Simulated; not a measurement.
MnS (nearly rock salt, R-3m) at seven volumes, r²SCAN in a plane-wave PAW code, shape and atoms relaxed at each. One row is withheld.

```csv
V (Å³/atom),P (GPa)
15.702,9.44
16.219,5.82
16.737,2.70
17.254,-0.01
17.772,?
18.290,-4.37
18.807,-6.12
```

Question: Fit the shown pressures and predict the withheld one.

Answer: P = (3/2)B₀(x^(7/2) − x^(5/2))[1 + (3/4)(B′ − 4)(x − 1)] with x = (V₀/V)^(2/3). Least squares on the six rows gives V₀ = 17.253 Å³/atom, B₀ = 83.7 GPa, B′ = 3.83. At V = 17.772, x = 0.9804 and P = -2.34 GPa. The run itself gave -2.35 GPa.

The cell lies within 0.08 Å of space group Fm-3m (rock salt), so the lower symmetry may be a remainder of the relaxation or due to the spin order. Symmetry was held in the r²SCAN relaxation, as lowered by the spin order. The final state is antiferromagnetic, chosen from 3 collinear starts compared on coarse meshes (ties went to the first, and starts can fall back to one state), not a proven ground state. Other orbital occupations within this spin state were not tried. No Hubbard U is applied.

Potentials: the later of the program's two PAW sets.
